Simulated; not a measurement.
CoPtO$_{2}$:
```cif
data_Co3O6Pt3
_chemical_formula_sum 'Co3 Pt3 O6'
_space_group_name_H-M_alt 'R-3m :H'
_space_group_IT_number 166
_space_group_name_Hall '-R 3 2"'
_cell_length_a 2.85350
_cell_length_b 2.85350
_cell_length_c 17.90124
_cell_angle_alpha 90.000
_cell_angle_beta 90.000
_cell_angle_gamma 120.000
loop_
_atom_site_label
_atom_site_type_symbol
_atom_site_symmetry_multiplicity
_atom_site_Wyckoff_symbol
_atom_site_fract_x
_atom_site_fract_y
_atom_site_fract_z
_atom_site_occupancy
Co1 Co 3 b 0.00000 0.00000 0.50000 1
Pt1 Pt 3 a 0.00000 0.00000 0.00000 1
O1 O 6 c 0.00000 0.00000 0.11235 1
```
(The calculation used a cell of 4 atoms; values per cell refer to that cell.)

Relaxed with PBE.

Q: Decompose the optical modes at the zone centre into irreducible representations, and say which are infrared and Raman allowed.

A: Point group -3m: Γ_opt = A1g + 2A2u + Eg + 2Eu. Infrared: A2u, Eu. Raman: A1g, Eg.

Q: Assign frequencies (DFPT, the unnamed program at the PBE level (PAW)).

A: Eu 157, A2u 283, Eg 479, Eu 641, A2u 667, A1g 674 cm⁻¹.

The cell was relaxed with PBE under the symmetry of its start; of distortions, only those at the zone centre were tested. The run is not spin-polarised. No Hubbard U is applied. Without spin polarisation and U, an open-shell compound can come out a false metal. As this level gives no gap, phonon frequencies hold no LO–TO term and depend on the k-mesh and smearing (Fermi–Dirac, 0.1 eV here). Spin–orbit coupling is left out wherever it is not named.

Potentials: the later of the program's two PAW sets.
